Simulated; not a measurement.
TiO$_{2}$:
Space group P3₁21 (No. 152); a = 5.707 Å, b = 5.707 Å, c = 6.268 Å, α = 90.00°, β = 90.00°, γ = 120.00°

| atom | site | symmetry | x | y | z |
|---|---|---|---|---|---|
| Ti | 3a | .2. | 0.5006 | 0.5006 | 0.0000 |
| O | 6c | 1 | 0.4254 | 0.2138 | 0.1675 |

Relaxed at zero pressure with the unnamed program at the PBEsol level (PAW).

### Question
The volume is raised by 3 % and shape and atoms relax at that volume. What pressure results, and how do the axes share the change?

### Answer
-2.3 GPa; a 1.1 %, b 1.1 %, c 0.7 %; the energy rises by 4 meV/atom.

### Question
The gap sampled on the k-mesh is 3.45 eV before. And after?

### Answer
3.33 eV.

### Question
Give the new structure.

### Answer

Space group P3₁21 (No. 152); a = b = 5.771 Å, c = 6.313 Å, α = β = 90.00°, γ = 120.00°

```tsv
atom	site	symmetry	x	y	z
Ti	3a	.2.	0.5004	0.5004	0.0000
O	6c	1	0.4311	0.2163	0.1673
```

The phase is kept; no other phase was compared at this pressure.

Space group P3_121. The first step of the workflow began from a Materials Project structure, measured or hypothetical; the Crystallography Open Database files this formula in space group No. 152, but the cells were not matched. It is not the phase usual at ambient conditions (space group No. 61, 136, 141). The PBEsol relaxation kept the symmetry of its start; its stability against distortions is not shown here. No spin polarisation was allowed.

Potentials: the earlier of the program's two PAW sets. The files were generated under PBE; for other functionals the program regenerates the frozen cores, and for LDA and PBEsol the local potential too.
